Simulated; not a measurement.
**Stress against strain in Y**

```xyz
1
Lattice="0.0000 2.4850 2.4850 2.4850 0.0000 2.4850 2.4850 2.4850 0.0000" Properties=species:S:1:pos:R:3 pbc="T T T"
Y     0.0000    0.0000    0.0000
```

Conventional cell: a = 4.970 Å, b = 4.970 Å, c = 4.970 Å, α = 90.00°, β = 90.00°, γ = 90.00°. Y (atom 1) is surrounded by 12 Y at 3.51 Å.

The cell is COD entry 1534898, as deposited and not checked against the literature; nothing was relaxed.

The calculation used an electronic-structure code, DFT, LDA, all-electron LAPW, scalar-relativistic.

Numerical set-up: a Γ-centred 13×13×13 k mesh, Fermi–Dirac smearing of 0.05 eV, basis error target 1 meV/atom, no spin polarisation.

The strain is applied along the Cartesian axes of the cell as listed (γ is the engineering shear, twice εxy = εyz = εzx). Fractional coordinates are held (clamped ions).

σ is the change of stress from the unstrained cell, whose pressure is -1.74 GPa (positive in compression); in σ tension is positive, so slopes are stress–strain coefficients at that pressure. In a metal the k mesh adds noise.

Only quantities that a quadratic follows smoothly over the whole series are listed; rougher ones are left out.

```
      γ  σxy (GPa)
-0.0200      -0.66
 0.0000       0.00
 0.0100       0.34
 0.0200       0.68
```

Q: Fit the series and read off the stiffness at zero strain.

A: Least-squares fits y = p0 + p1 x + p2 x² to the rows give σxy (GPa): p1 = 33.5, p2 = 23. So C44 (clamped ions) = 34 GPa.

Q: One run, at γ = -0.0100, is withheld. Predict its row.

A: The fits give -0.33; the run gave -0.33.

Run times: 5 timed runs behind this needed 5.1 to 15 s of wall time each (median 14 s), on one thread of Arm Neoverse V2 or Intel Xeon 6975P-C (Granite Rapids). Launch command: `dft run input.yaml --threads 1 --pin off --max-ram 3072MiB --backend cpu --events-out ev --progress --plain --runs-dir out`. The hosts were shared, so the times are rough. The program was a development build.
